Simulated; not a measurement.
**Zr$_{2}$AlSi: what symmetry allows forces and stress to be**

```
CELL_PARAMETERS angstrom
3.79917 0.00000 0.15398
0.20362 1.80944 4.96014
0.20362 -1.80944 4.96014
ATOMIC_POSITIONS crystal
Zr 0.03599 0.16354 0.16354
Zr 0.45331 0.83013 0.83013
Al 0.05561 0.42980 0.42980
Si 0.45509 0.57653 0.57653
```

Computed with DFT PBEsol, scalar-relativistic, plane waves, PAW.

Plane waves to 420 eV, a k mesh through Γ of 12×12×12 on the computed 4-atom cell and Gaussian smearing (0.10 eV); no spin polarisation.

This distorted cell has space group Cm, with 2 operations.

Q: Without a calculation: in which directions can each atom feel a force?

A: A force must be left unchanged by every operation that keeps its atom in place, so it lies in the space that those operations leave fixed. Atoms that the group maps onto each other feel forces of one size.
| atom | site symmetry | operations at the site | equivalent to atom | allowed force (Cartesian) |
| --- | --- | --- | --- | --- |
| Zr1 | m | 2 | 1 | in the plane normal to (0.00, 1.00, 0.00) |
| Zr2 | m | 2 | 2 | in the plane normal to (0.00, 1.00, 0.00) |
| Al3 | m | 2 | 3 | in the plane normal to (0.00, 1.00, 0.00) |
| Si4 | m | 2 | 4 | in the plane normal to (0.00, 1.00, 0.00) |

That leaves 8 independent force components of 12, tied by 2 conditions that the forces sum to zero, so 6 remain. A relaxation in this cell that keeps the symmetry moves the atoms in these directions alone.

Q: And the stress tensor?

A: It must be invariant under the point group, which leaves 4 independent components: yz, xy vanish.

Q: Do the computed values obey this?

A: Yes. Forces (eV/Å):
```
Zr1 -3.141  0.000 -1.831
Zr2  3.846  0.000  2.422
Al3 -4.928  0.000  0.099
Si4  4.223  0.000 -0.690
```

Stress (GPa, compression positive, xx yy zz yz xz xy): 15.88 19.55 28.81 0.00 -3.54 0.00. The program imposes the same operations on density, forces and stress, so this confirms the analysis and is no independent test of the calculation.

Cost: the PBEsol single point behind this (4 atoms in its input) took 2.4 min on one thread (processor not recorded). The program was a development build.
